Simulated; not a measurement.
Relaxed-ion elastic tensor of SrN (zinc blende, space group No. 216) in GPa (Voigt order), plane-wave PAW PBEsol; density 3.70 g/cm³, 22.79 Å³ per atom.

|  | 1 | 2 | 3 | 4 | 5 | 6 |
|---|---|---|---|---|---|---|
| 1 | 50.2 | 51.6 | 51.6 | 0.0 | 0.0 | 0.0 |
| 2 | 51.6 | 50.2 | 51.6 | 0.0 | 0.0 | 0.0 |
| 3 | 51.6 | 51.6 | 50.2 | 0.0 | 0.0 | 0.0 |
| 4 | 0.0 | 0.0 | 0.0 | 18.1 | 0.0 | 0.0 |
| 5 | 0.0 | 0.0 | 0.0 | 0.0 | 18.1 | 0.0 |
| 6 | 0.0 | 0.0 | 0.0 | 0.0 | 0.0 | 18.1 |

Task: Is the crystal mechanically stable?

Result: No: the smallest eigenvalue of C is -1.4 GPa.

Space group F-43m (zinc blende). The start of the workflow was typed in or built on a structure type; neither database checked (COD, Materials Project) lists it. Its standing as an ambient phase is unchecked. The PBEsol relaxation kept the symmetry of its start. At this level the phase is mechanically unstable. Its formation energy is positive at this level, so the cell may be metastable or incomplete. As this level gives no gap, shear constants depend on the k-mesh and smearing (Fermi–Dirac, 0.1 eV here). On the denser mesh and wider smearing of the elastic run this cell carries a stress of 0.4 GPa.

Potentials: the earlier of the program's two PAW sets. The files were generated under PBE; for other functionals the program regenerates the frozen cores, and for LDA and PBEsol the local potential too.
